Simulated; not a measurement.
MoPt in space group P-6m2 (No. 187; Mo on 1e, Pt on 1d) at seven volumes, the unnamed program at the LDA level (PAW), shape and atoms relaxed at each. One row is withheld.

| V (Å³/atom) | P (GPa) |
|---|---|
| 13.395 | ? |
| 13.837 | 22.24 |
| 14.278 | 10.17 |
| 14.720 | 0.00 |
| 15.162 | -8.56 |
| 15.603 | -15.75 |
| 16.045 | -21.77 |

Task: Fit the shown pressures and predict the withheld one.

Result: Third-order Birch–Murnaghan: P = (3/2)B₀(x^(7/2) − x^(5/2))[1 + (3/4)(B′ − 4)(x − 1)] with x = (V₀/V)^(2/3). Least squares on the six rows gives V₀ = 14.720 Å³/atom, B₀ = 310.2 GPa, B′ = 4.78. At V = 13.395, x = 1.0649 and P = 36.68 GPa. The run itself gave 36.56 GPa.

The workflow started from a Materials Project entry (that database holds measured and hypothetical structures alike); the Crystallography Open Database copy checked does not list it. With Mo and Pt taken as one species the cell has the higher symmetry P6_3/mmc, so it may be an ordered model of a mixed-site phase. Its standing as an ambient phase is unchecked. The cell was relaxed with LDA under the symmetry of its start; its stability against distortions is not shown here. No spin polarisation was allowed. Scalar-relativistic: spin–orbit coupling is off unless named, which matters more the heavier the elements.

Potentials: the later of the program's two PAW sets.
